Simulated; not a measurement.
SnTe:
```cif
data_Sn3Te3
_chemical_formula_sum 'Sn3 Te3'
_space_group_name_H-M_alt 'R3m :H'
_space_group_IT_number 160
_space_group_name_Hall 'R 3 -2"'
_cell_length_a 4.40931
_cell_length_b 4.40931
_cell_length_c 10.80775
_cell_angle_alpha 90.000
_cell_angle_beta 90.000
_cell_angle_gamma 120.000
loop_
_atom_site_label
_atom_site_type_symbol
_atom_site_symmetry_multiplicity
_atom_site_Wyckoff_symbol
_atom_site_fract_x
_atom_site_fract_y
_atom_site_fract_z
_atom_site_occupancy
Sn1 Sn 3 a 0.00000 0.00000 0.75201 1
Te1 Te 3 a 0.00000 0.00000 0.24799 1
```
(The calculation used a cell of 2 atoms; values per cell refer to that cell.)

Relaxed with LDA.

**Question.** Decompose the optical modes at the zone centre into irreducible representations, and say which are infrared and Raman allowed.

**Answer.** Point group 3m: Γ_opt = A1 + E. Infrared: A1, E. Raman: A1, E.

**Question.** Assign frequencies (DFPT, LDA in a plane-wave PAW code).

**Answer.** E 36, A1 39 cm⁻¹.

The cell lies within 0.15 Å of space group Fm-3m (rock salt), so the lower symmetry may be a remainder of the relaxation. The cell was relaxed with LDA under the symmetry of its start; of distortions, only those at the zone centre were tested. As this level gives no gap, phonon frequencies hold no LO–TO term and depend on the k-mesh and smearing (Fermi–Dirac, 0.1 eV here). Scalar-relativistic: spin–orbit coupling is off unless named, which matters more the heavier the elements.

Potentials: the later of the program's two PAW sets.
